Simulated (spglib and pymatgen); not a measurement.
```yaml
crystal:
  lattice:
    - [3.96768, 0.00000, 0.00000]
    - [0.00000, 3.96768, 0.00000]
    - [0.00000, 0.00000, 3.96768]
  atoms:
    - { symbol: Pd, position: [0.50000, 0.50000, 0.00000] }
    - { symbol: Pd, position: [0.00000, 0.50000, 0.50000] }
    - { symbol: Pd, position: [0.50000, 0.00000, 0.50000] }
    - { symbol: Au, position: [0.00000, 0.00000, 0.00000] }
```

Write the same structure as an XYZ file.


```xyz
4
Lattice="3.9677 0.0000 0.0000 0.0000 3.9677 0.0000 0.0000 0.0000 3.9677" Properties=species:S:1:pos:R:3 pbc="T T T"
Pd     1.9838     1.9838     0.0000
Pd     0.0000     1.9838     1.9838
Pd     1.9838     0.0000     1.9838
Au     0.0000     0.0000     0.0000
```

Structure: Materials Project mp-999298, relaxed with DFT. (spglib and pymatgen; tolerance 0.01 Å.)
